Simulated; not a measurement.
GaN: computed property card

GaN:
```xyz
6
Lattice="3.1252 0.0000 0.0000 -1.5626 2.7065 0.0000 0.0000 0.0000 7.3585" Properties=species:S:1:pos:R:3 pbc="T T T"
Ga     1.5626     0.0000     3.6793
Ga    -0.7813     1.3533     1.2264
Ga     0.7813     1.3533     6.1321
N      1.5626     0.0000     0.0000
N     -0.7813     1.3533     4.9057
N      0.7813     1.3533     2.4528
```

Space group P6_222 (No. 180); conventional cell a = 3.125 Å, b = 3.125 Å, c = 7.359 Å, α = 90.00°, β = 90.00°, γ = 120.00°.

Method: plane-wave PAW PBEsol. Structure relaxed to zero pressure with the same functional. Other levels are named where they apply.

### Cell and energy

```json
{
  "volume_per_atom": "10.37 Å³",
  "density": "6.70 g/cm³",
  "Formation energy from the elements (no fitted shifts)": "-0.23 eV/atom"
}
```

### Electronic structure

```json
{
 "band_gap": "1.47 eV (smallest direct gap 1.49 eV)",
 "valence_band_maximum": "at A",
 "conduction_band_minimum": "at Γ",
 "electron_effective_mass": "0.14 mₑ (isotropic)",
 "hole_effective_mass": "0.47, 0.47, 1.1 mₑ (principal values)"
}
```

### Mechanics

```json
{
 "Bulk modulus (Birch–Murnaghan fit)": "1990 kbar",
 "Pressure derivative B′": "4.4",
 "Elastic constants (relaxed ions, GPa)": "C11 = 348, C12 = 109, C13 = 113, C33 = 453, C44 = 127",
 "mechanical_stability": "stable (all eigenvalues of C positive)",
 "hill_bulk_and_shear_moduli": "200 and 128 GPa",
 "Young's modulus": "317 GPa",
 "Poisson's ratio": "0.24",
 "debye_temperature_from_the_elastic_constants": "662 K",
 "Piezoelectric stress constants (proper, relaxed ions, C/m²)": "e14 = -0.18, e25 = 0.18"
}
```

### Dielectric response

```json
{
 "Electronic dielectric constant ε∞ (DFPT)": "7.55 (xx = yy), 7.90 (zz)",
 "Born charges (a third of the trace)": "Ga +3.00, N -3.00 e"
}
```

The start of the workflow was typed in or built on a structure type; neither database checked (COD, Materials Project) lists it. It is not the phase usual at ambient conditions (space group No. 186, 216). Symmetry was held in the PBEsol relaxation; whether a distortion lowers the energy is not shown. Signs of piezoelectric constants follow the polarity of the cell as given. The references are the lowest solids computed at this level, not always the standard phases (solids in place of the gases). Spin–orbit coupling is left out wherever it is not named.

Potentials: the later of the program's two PAW sets.
